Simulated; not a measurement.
input.yaml:

```yaml
crystal:
  lattice:
    - [0.0, 3.8490738808, 3.8490738808]
    - [3.8490738808, 0.0, 3.8490738808]
    - [3.8490738808, 3.8490738808, 0.0]
  atoms:
    - { symbol: Ra, position: [0.0, 0.0, 0.0] }
    - { symbol: Se, position: [0.25, 0.25, 0.25] }
basis:
  ecutwfc: 600
  ecutrho_ratio: 5
kpoints:
  mp_grid: { grid: [4, 4, 4] }
hamiltonian:
  xc: lda
scf:
  occupations: { method: gaussian, width: 0.05 }
output:
  forces: true
  stress: true
  eigenvalues: true
```

Launched as:
```sh
dft run input.yaml --threads 4 --pin off --max-ram 4096MiB --backend cpu --events-out ev --progress --plain --runs-dir out
```

This is a trial structure: the heavier alkaline earths' oxides and chalcogenides take the rock-salt structure.

Q: Before reading the output: what should come out?

A: Pressure -2.8 GPa, gap on the mesh 1.64 eV (LDA, scalar-relativistic).

Q: About how long does the run take on 4 threads of Arm Neoverse N1, with other jobs on the host, and how much memory does it need?

A: About 2.5 s, with a peak of 0.6 GiB.

Output, machine lines left out:

```
Pseudopotentials: kind: paw
Pseudopotential: Ra, paw, valence charge 20, recommended cutoff 540 eV (normal), Ra.paw
Pseudopotential: Se, paw, valence charge 16, recommended cutoff 420 eV (normal), Se.paw
Crystal: 2 atoms, lattice volume = 114.051 Å³
Basis set: ecut = 600 eV, 3839 PW (Γ)
Bands: 22, of which v1, the nominal top of the filled ones, is band 18 counted from 1 (17 counted from 0)
Symmetry: 24 space group operations
Space group: F-43m (ITA 216), of the structure as read, at distance tolerance 4.8e-5 Å
k-points: 8 of 64 (time reversal used)
Initial density: superposition of atomic densities (chi_scale 0.1, normalization cell, long waves kept (reshape's long-wave potential 0.00 eV rms))
Initial wavefunctions: pseudopotential atomic-orbital guess
Functional: x = slater, c = lda
```

SCF trace (energy estimate counted from the last row):
```
iteration   ΔE (eV)  density residual (eV)
        1    -2.587                 6.52e0
        2    -0.463                 1.25e0
        3    -0.045                1.01e-1
        4  -1.5e-03                4.23e-3
        5   9.6e-05                8.38e-5
        6   6.0e-06                4.57e-6
        7     0.000                4.41e-8
```

```
SCF 1 converged in 7 iterations: F = -20393.852412 eV  dr2 = 4.41e-8
SCF converged after 7 iterations
Free energy (F): -20393.852412 eV
E sigma→0 (E₀):  -20393.852412 eV
Fermi energy:    4.309605 eV
--- Forces (eV/Å), atoms counted from 1 ---
  atom   1  Ra     0.00000000     0.00000000     0.00000000
  atom   2  Se     0.00000000     0.00000000     0.00000000
--- Stress (GPa, compression-positive) ---
       -2.754909       0.000000       0.000000
        0.000000      -2.754909       0.000000
        0.000000       0.000000      -2.754909
  P = ⅓ Tr σ = -2.7549 GPa (-27.549 kbar)
--- Band table (eV; the first three rows and the last of 8) ---
  k-point 0: bands = ["-59.1310", "-59.1310", "-59.1271", "-59.1271", "-59.1271", "-41.8052", "-41.8052", "-41.8052", "-41.8037", "-41.8037", "-25.2357", "-6.8616", "-6.8507", "-6.8507", "-6.8507", "2.9665", "2.9665", "2.9665", "5.1263", "8.2680", "8.2680", "9.6113"]
  k-point 1: bands = ["-59.1310", "-59.1310", "-59.1271", "-59.1271", "-59.1271", "-41.8052", "-41.8052", "-41.8052", "-41.8037", "-41.8037", "-25.2342", "-7.4311", "-6.8649", "-6.8649", "-6.2612", "2.7525", "3.0731", "3.0731", "6.2538", "7.9920", "7.9920", "9.0229"]
  k-point 2: bands = ["-59.1310", "-59.1310", "-59.1271", "-59.1271", "-59.1271", "-41.8052", "-41.8052", "-41.8052", "-41.8037", "-41.8037", "-25.2326", "-7.6596", "-6.8790", "-6.8790", "-6.0179", "2.7837", "3.1709", "3.1709", "7.2772", "7.6832", "8.2842", "8.2842"]
  k-point 7: bands = ["-59.1310", "-59.1310", "-59.1271", "-59.1271", "-59.1271", "-41.8052", "-41.8052", "-41.8052", "-41.8037", "-41.8037", "-25.2315", "-7.7382", "-6.9523", "-6.9213", "-5.8241", "2.7398", "3.0810", "3.4901", "6.5663", "7.4730", "8.9129", "9.2212"]
```

Absolute energies hang on the potentials; compare differences alone.

Semilocal functionals underestimate band gaps, commonly by a third or more. No spin–orbit coupling, a notable omission for heavy elements.
